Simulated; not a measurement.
**Th (bcc)**

Computed with an electronic-structure code (plane waves, PAW, 500 eV cutoff): r²SCAN, scalar-relativistic, no spin polarisation, 14×14×14 k-mesh, Gaussian smearing of 0.05 eV. The datasets are the program's generated set soft_2.

```xyz
1
Lattice="-2.0088 2.0088 2.0088 2.0088 -2.0088 2.0088 2.0088 2.0088 -2.0088" Properties=species:S:1:pos:R:3 pbc="T T T"
Th    0.0000    0.0000    0.0000
```

At room temperature and ambient pressure Th is fcc.

Cell and atoms are those of this level's equilibrium.

Path: Γ–H–N–Γ–P–H | P–N, with Γ = (0.000, 0.000, 0.000), H = (0.500, -0.500, 0.500), N = (0.000, 0.000, 0.500), P = (0.250, 0.250, 0.250) in reciprocal vectors of the calculation's cell.

Q: Is it a metal or an insulator, and if it has a gap, where are the band edges on this path?

A: A metal: bands cross the Fermi level.

Levels between -4 and 4 eV from the Fermi level at the path's named points:
```tsv
point	below E_F (eV)	above E_F (eV)
Γ		1.24 1.24 1.24 1.48 1.48 1.48 3.51 3.51 3.51
H	-3.17 -3.17	1.79 2.30 2.30 2.30 3.70 3.70 3.70
N	-3.11 -0.87	1.30 1.74 2.39 3.10 3.20 3.37 3.74
P		0.53 0.53 0.53 1.99 2.70 2.70 2.70 2.96 2.96 2.96
```

Scalar-relativistic only: spin–orbit splittings of the heavy atoms' levels are missing.

Time and hardware: a run of the r2SCAN single point behind this needed 7.1 s of wall time on 2 threads (processor not recorded). The program was a development build.
